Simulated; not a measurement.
PbTe (rock salt): frozen-phonon scan

PbTe (rock salt)

```
CELL_PARAMETERS angstrom
      0.00000     6.37986     6.37986
      3.18993     0.00000     3.18993
      3.18993     3.18993     0.00000
ATOMIC_POSITIONS crystal
  Te 0.25000 0.50000 0.50000
  Te 0.75000 0.50000 0.50000
  Pb 0.00000 0.00000 0.00000
  Pb 0.50000 0.00000 0.00000
```

A phonon eigenvector at L = (0.5, 0.0, 0.0) is frozen into this cell: atom i moves by Q times the vector below, so Q is the largest atomic displacement, in Å. The cell is held. It is one choice among 2 degenerate patterns. (q is in reciprocal vectors of the primitive cell; the cell shown is doubled to hold the pattern.)

```
atom       x       y       z
----  ------  ------  ------
Te1   -0.285   0.520  -0.805
Te2    0.285  -0.520   0.805
```

Atoms not listed stay in place.

The numbers are results of LDA (plane waves to 420 eV, PAW, scalar-relativistic), not measurements. k mesh 9×9×9 (Γ-centred), Fermi-Dirac smearing 0.05 eV. The energy includes the smearing's −TS. Compression counts positive. PbTe was relaxed with its symmetry unable to fall. Spin-orbit coupling is left out, though Pb and Te are heavy. The relaxation of PbTe began in Pnma and ended in this group. The zero of ΔE is the undisplaced structure.

| Q (Å) | ΔE (meV/cell) | P (GPa) | −dE/dQ from forces (eV/Å) |
|---|---|---|---|
| -0.280 | 374 | 1.30 | 2.696 |
| -0.233 | 259 | 0.90 | 2.235 |
| -0.187 | 165 | 0.58 | 1.780 |
| -0.140 | 93 | 0.32 | 1.330 |
| -0.093 | 41 | 0.14 | 0.884 |
| -0.047 | 10 | 0.03 | 0.441 |
| 0.000 | 0 | 0.00 | 0.000 |
| 0.047 | 10 | 0.03 | -0.441 |
| 0.093 | 41 | 0.14 | -0.884 |
| 0.140 | 93 | 0.32 | -1.330 |
| 0.187 | 165 | 0.58 | -1.780 |
| 0.233 | 259 | 0.90 | -2.235 |
| 0.280 | 374 | 1.30 | -2.696 |

Read from the data:

```
Property                                                                                                              Value
-----------------------------------------------------------  --------------------------------------------------------------
Energy at Q = 0.280 Å                                                                                          374 meV/cell
Space group of the distorted cell                                                           P-1 (No. 2), lowered from Fm-3m
Symmetry of the curve                                                                         even: the same for both signs
Shape of the curve                                           a single well with its minimum at or next to zero displacement
Harmonic wavenumber from the curvature (finite differences)                                                        100 cm⁻¹
Wavenumber by perturbation theory (DFPT, on another k mesh)                                                        100 cm⁻¹
```

(For displaced atoms, the force is minus the slope of the energy, and its curvature is a force constant, which sets phonon frequencies.)
